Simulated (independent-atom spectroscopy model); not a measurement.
Calculated for a thin film: kinematic factor at the mean atomic weight, Rutherford cross section in the laboratory frame with L'Ecuyer screening, area = atoms × cross section. Energy loss, isotope splitting and nuclear resonances are left out, resolution is ideal, and atoms about as light as the ion give no peak. Conditions: 2 MeV ⁷Li ions, scattering angle 170°.

Problem. Which composition gives this spectrum?

| energy (keV) | relative intensity |
| --- | --- |
| 1211 | 100.0 |
| 1473 | 62.7 |

In this model the signal per atom, relative to the largest, is 0.416 for the peak at 1211, 1.00 for the peak at 1473.

A. Zr₁₂Fe₂₃
B. Zr₂Fe
C. Zr₆Fe₂₃
D. ZrFe₂

Solution. C. Assignments: 1211 Fe, 1473 Zr. Intensity over signal per atom gives Fe 100.0/0.416 ≈ 240, Zr 62.7/1.00 ≈ 63, in the ratio 23 : 6.
